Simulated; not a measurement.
Al₂Au:
```yaml
crystal:
  lattice:
    - [-1.80780, 1.80780, 3.83206]
    - [1.80780, -1.80780, 3.83206]
    - [1.80780, 1.80780, -3.83206]
  atoms:
    - { symbol: Au, position: [0.00000, 0.00000, 0.00000] }
    - { symbol: Al, position: [0.33570, 0.33570, 0.00000] }
    - { symbol: Al, position: [0.66430, 0.66430, 0.00000] }
```

Relaxed with PBEsol. Special points in fractions of this cell's reciprocal vectors: Γ (0.000, 0.000, 0.000); X (0.000, 0.000, 0.500); P (0.250, 0.250, 0.250); N (0.000, 0.500, 0.000); M (0.500, 0.500, -0.500); S (0.306, 0.694, -0.306); S0 (-0.306, 0.306, 0.306); R (-0.111, 0.111, 0.500); G (0.500, 0.500, -0.111).

**Question.** List the band energies nearest the Fermi level at these points for plane-wave PAW PBEsol with spin–orbit coupling.

**Answer.** In eV from the Fermi level; about four levels below and three above (degenerate sets whole), none deeper than 8.9 eV; points with the same levels are listed once.

| k | below | above |
|---|---|---|
| Γ | -4.85 -4.85 -0.61 -0.61 | 0.92 0.92 2.23 2.23 |
| X | -1.79 -1.79 -0.52 -0.52 | 0.13 0.13 4.61 4.61 |
| P | -3.14 -3.14 -2.61 -2.61 | 0.47 0.47 1.53 1.53 |
| N | -4.09 -4.09 -2.96 -2.96 | 0.46 0.46 3.05 3.05 |
| M | -0.58 -0.58 -0.22 -0.22 | 2.19 2.19 4.13 4.13 |
| S | -4.59 -4.59 -3.95 -3.95 | 1.92 1.92 2.44 2.44 |
| R | -3.65 -3.65 -2.34 -2.34 | 1.14 1.14 1.81 1.81 |

Space group I4/mmm (MoSi2 or CaC2 type). A made-up cell: these elements were put on the sites of a structure type; neither database checked (COD, Materials Project) lists it. COD files the formula under space group No. 225, so this cell is another polymorph or a model. Its standing as an ambient phase is unchecked. The cell was relaxed with PBEsol under the symmetry of its start; of distortions, only those at the zone centre were tested.

Potentials: the earlier of the program's two PAW sets. The files were generated under PBE; for other functionals the program regenerates the frozen cores, and for LDA and PBEsol the local potential too.
